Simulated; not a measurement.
Notes on ThPb₃

```
CELL_PARAMETERS angstrom
4.86069 0.04163 0.03514
0.04163 5.00496 -0.03006
0.03514 -0.03006 4.89241
ATOMIC_POSITIONS crystal
Th 0.00831 0.99666 0.00262
Pb 0.00684 0.49454 0.50199
Pb 0.49441 0.00429 0.49351
Pb 0.49147 0.51155 0.99963
```

Single point with r2SCAN, no spin polarisation. Cutoff 500 eV, PAW datasets, 4×4×4 (shifted by 0.5, 0.5, 0 steps) k mesh, gaussian filling (width 0.0146 eV).

Problem. Describe some of the short contacts.

Solution. Th–Pb at 3.35 Å: least valence density 0.18 e/Å³ and ELF 0.26 there. Pb–Pb at 3.38 Å: least valence density 0.15 e/Å³ and ELF 0.27 there. Both are smooth PAW fields, read partly inside the augmentation spheres.

Problem. Is it stable against the elements?

Solution. -0.29 eV an atom against the elements' usual phases (free molecules for gases, crystals otherwise, with no correction for O₂ or N₂), so it is bound against them; other compounds may still compete. Relaxing would lower it.

Problem. What does the stress say?

Solution. The pressure is -0.7 GPa (compression positive), so with the atoms held at these fractions the cell would first shrink. The principal stresses -1.9, -0.7, 0.6 GPa differ, so its shape would change too.

Problem. Is there a gap?

Solution. It is a metal, with about 4.2 states/eV a cell as the mean within 0.25 eV of the Fermi level, mostly Pb p (46 %), Th f (23 %) and Th d (21 %).

Problem. Which element gives electrons and which takes them?

Solution. Bader charges in e: Th +1.55, Pb -0.56 to -0.48. In the mean Th gives up most and Pb takes most.

Origin: a strained cell with displaced atoms, so it need not be a known compound. Caveats: many states at the Fermi level without spin polarisation, so a magnetic state may lie lower; the k mesh is coarse if the cell is a metal.

Timing: the run behind this (4 atoms in its input) took 34 s on 2 threads (processor not recorded). The program was a development build.
